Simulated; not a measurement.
Input:

Input:
```yaml
crystal:
  lattice:
    - [3.2772328287, 0.0, 0.0]
    - [-1.6386164143, 2.8381668837, 0.0]
    - [0.0, 0.0, 5.0821212774]
  atoms:
    - { symbol: Sc, position: [0.3333333333, 0.6666666667, 0.25] }
    - { symbol: Sc, position: [0.6666666667, 0.3333333333, 0.75] }
kpoints:
  mp_grid: { grid: [14, 14, 8] }
  band_path:
    path:
      - [[0.0, 0.0, 0.0], [0.5, 0.0, 0.0], [0.3333333333, 0.3333333333, 0.0], [0.0, 0.0, 0.0], [0.0, 0.0, 0.5], [0.5, 0.0, 0.5], [0.3333333333, 0.3333333333, 0.5], [0.0, 0.0, 0.5]]  # Γ-M-K-Γ-A-L-H-A
      - [[0.5, 0.0, 0.5], [0.5, 0.0, 0.0]]  # L-M
      - [[0.3333333333, 0.3333333333, 0.5], [0.3333333333, 0.3333333333, 0.0]]  # H-K
    npoints: 12
basis: { xc_grid: 2 }
hamiltonian:
  xc: pbesol
  pseudopotentials: { paw: { folder: ./paw }, kind: paw }
scf:
  n_extra_bands: 8
  convergence: { dr2_threshold: 0.0000000001 }
  occupations: { method: gaussian, width: 0.1 }
checkpoint: { write: metal.run }
output:
  forces: true
  stress: true
  eigenvalues: true
  cutoff_correction: 700 eV
  dos:
    e_range: [-15.0, 12.0]
    de: 0.05
    nscf_kmesh: { grid: [22, 22, 12] }
    projected: { site_lists: { cell: [Sc] } }
```

Output (shortened):

```
Pseudopotential: Sc, paw, valence charge 11
Functional definition: PBEsol
Crystal: 2 atoms, lattice volume = 47.271 Å³
Basis set: ecut = 420 eV, 953 PW (Γ), exchange–correlation on 48×48×72 points (8 copies of the dense FFT grid, shifted against one another)
Bands: 19, of which v1, the nominal top of the filled ones, is band 11 counted from 1 (10 counted from 0)
Symmetry: 24 space group operations
Space group: P63/mmc (ITA 194), of the structure as read, at distance tolerance 3.6e-5 Å
k-points: 120 of 1568
SCF iter   1: F=—  HF=-4222.895822 eV  |F-HF|=—  |Δ(HF+E_count)|=         —  Δρ=2.58e-2  dr2=4.01e-1  ethr=3.10e-3  ⟨swp⟩=4.2  Hψ=8849  notcnv=0
preconditioner: auto → none
SCF iter   2: F=—  HF=-4222.802784 eV  |F-HF|=—  |Δ(HF+E_count)|=   9.30e-2  Δρ=1.51e-2  dr2=1.49e-1  ethr=1.82e-3  ⟨swp⟩=2.0  Hψ=3914  notcnv=0  defer=235
SCF iter   3: F=—  HF=-4222.752177 eV  |F-HF|=—  |Δ(HF+E_count)|=   5.06e-2  Δρ=9.91e-4  dr2=2.86e-4  ethr=6.79e-4  ⟨swp⟩=3.0  Hψ=3916  notcnv=0  defer=235
SCF iter   4: F=—  HF=-4222.752428 eV  |F-HF|=—  |Δ(HF+E_count)|=   2.51e-4  Δρ=6.30e-5  dr2=8.97e-7  ethr=1.30e-6  ⟨swp⟩=2.3  Hψ=2859  notcnv=0  defer=235
SCF iter   5: F=—  HF=-4222.752419 eV  |F-HF|=—  |Δ(HF+E_count)|=   9.51e-6  Δρ=1.36e-5  dr2=7.38e-8  ethr=4.08e-9  ⟨swp⟩=2.2  Hψ=3290  notcnv=0  defer=235
SCF iter   6: F=—  HF=-4222.752419 eV  |F-HF|=—  |Δ(HF+E_count)|=   2.51e-8  Δρ=1.44e-6  dr2=1.06e-9  ethr=3.36e-10  ⟨swp⟩=2.0  Hψ=3194  notcnv=0  defer=235
SCF iter   7: F=-4222.752419 eV  HF=-4222.752419 eV  |F-HF|=6.37e-12  |Δ(HF+E_count)|=  3.07e-10  Δρ=1.49e-7  dr2=9.75e-12  ethr=1.00e-12  ⟨swp⟩=7.2  Hψ=7813  notcnv=0
SCF 1 converged in 7 iterations: F = -4222.752419 eV  dr2 = 9.75e-12
NSCF: frozen V_eff on 111 k-points
NSCF: frozen V_eff on 364 k-points
SCF converged after 7 iterations
Free energy (F): -4222.752419 eV
Harris-Foulkes:  -4222.752419 eV  (|F-HF|=6.37e-12)
Internal energy: -4222.733367 eV  (E = F + TS)
E sigma→0 (E₀):  -4222.742893 eV
Entropy (-TS):   -0.019052 eV (-9.526 meV/atom)
Estimated correction to a cutoff of 700 eV: -0.000605 eV
Fermi energy:    9.496925 eV
--- Per-component energies (eV) ---
  E_band       = -328.266922
  E_kinetic    = 413.520106
  E_local      = -1661.858598  (includes V_loc(G=0)·N_el)
  E_nonlocal   = 288.738334
  E_hartree    = 592.955282
  E_xc         = -169.095045
  E_vxc        = -208.728708  (∫ρ·V_xc dr)
  E_paw        = -1934.408455  (= ΣΔE_a)
  E_vpaw       = -345.848824  (= ΣTr[D̂ρ^β])
  E_aug_tail   = 0.000080  (compensation charges beyond the density's cutoff)
  E_ewald      = -1752.843121
  E_core_change = 0.258050  (= ΣΔE_core)
  E_smearing   = -0.019052  (= −TS)
  E_closure    = 0.000000  (closes the sum)
  Σ components = -4222.752419   (vs F -4222.752419, Δ=0.00e0)
  [band-id]    e_kinetic+e_local+e_nonlocal+2·e_hartree+e_vxc+e_vpaw+e_augmentation_tail = -328.267045   (vs E_band -328.266922, Δ=-1.23e-4)
--- Forces (eV/Å), atoms counted from 1 ---
  atom   1  Sc     0.00000000     0.00000000     0.00000000
  atom   2  Sc     0.00000000     0.00000000     0.00000000
  max |Σ_I F_I| component: 3.70e-17 eV/Å
--- Stress (GPa, compression-positive) ---
       -0.000439       0.000000       0.000000
        0.000000      -0.000439       0.000000
        0.000000       0.000000      -0.001074
  P = ⅓ Tr σ = -0.0007 GPa (-0.007 kbar)
--- Band table (eV; the first three rows and the last of 120) ---
  k-point 0: bands = ["-39.6001", "-39.5120", "-18.5601", "-18.1591", "-18.1591", "-18.0800", "-18.0800", "-18.0450", "4.2926", "7.8047", "10.2444", "11.1325", "11.1325", "11.4391", "11.6180", "11.6180", "11.8826", "11.8826", "13.3239"]
  k-point 1: bands = ["-39.5968", "-39.5153", "-18.5412", "-18.1561", "-18.1561", "-18.0831", "-18.0831", "-18.0654", "4.4034", "7.6703", "10.1787", "11.0708", "11.0708", "11.3630", "11.5454", "11.5454", "12.0256", "12.0256", "13.3402"]
  k-point 2: bands = ["-39.5873", "-39.5250", "-18.4872", "-18.1476", "-18.1476", "-18.1231", "-18.0917", "-18.0917", "4.7277", "7.2508", "10.1282", "10.9856", "10.9856", "11.1497", "11.3730", "11.3730", "12.3419", "12.3419", "13.3404"]
  k-point 119: bands = ["-39.5127", "-39.5127", "-18.4566", "-18.4566", "-18.3198", "-18.3198", "-18.1305", "-18.1305", "8.9090", "8.9090", "9.4938", "9.4938", "9.7968", "9.7968", "11.9825", "11.9825", "13.2972", "13.2972", "15.3993"]
```

Cost: very roughly 20 core-seconds on shared cores.

Space group P6_3/mmc (hcp (Mg type)). The cell was relaxed with PBEsol under the symmetry of its start; of distortions, only those at the zone centre were tested. The run is not spin-polarised.

Potentials: the earlier of the program's two PAW sets. The files were generated under PBE; for other functionals the program regenerates the frozen cores, and for LDA and PBEsol the local potential too.

The program is a plane-wave DFT code.
